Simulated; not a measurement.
**A decomposition energy, worked out: Mg4Se**

Level of theory: DFT PBE, scalar-relativistic, plane waves, PAW. All cells share a 420 eV cutoff and Γ-centred k meshes spaced at most about 0.3 Å⁻¹ (about 0.25 or finer for metals, 2π included). No spin polarisation.

The zero of energy is the elements' standard structures at the same level; no fitted shifts are applied.

These are static total energies at zero pressure. The reference form of Se is held partly by dispersion forces, which this level lacks.

A trial structure of Mg4Se (reached from: SnI4 type (P-43m); relaxed: space group P-43m (No. 215), a = 5.108 Å) has a formation energy of -0.180 eV/atom. At its composition the lowest mixture among the elements and 2 reference phases computed alike (others may be missing) consists of these:

| phase | source | ΔE_f (eV/atom) |
| --- | --- | --- |
| Mg (solid) | element | -0.002 |
| MgSe (P6_3mc) | Materials Project | -1.261 |

The lowest database cell of Mg (-0.002) lies slightly below the reference, hence the non-zero entry.

Task: Write the balanced decomposition and find its energy per atom, per formula unit and per mole of formula units.

Result: Balancing Mg and Se gives Mg4Se → 3 Mg + MgSe. The left side holds 5 atoms, and the products take 3/5 (Mg) and 2/5 (MgSe) of them. The mixture therefore lies at 3/5 × (-0.002) + 2/5 × (-1.261) = -0.506 eV/atom. The reaction energy is -0.506 − (-0.180) = -0.326 eV/atom. Times 5 atoms that is -1.630 eV per Mg4Se, and times 96.485 it is -157 kJ per mole of Mg4Se. Decomposition is downhill, so the trial structure is unstable against this mixture.
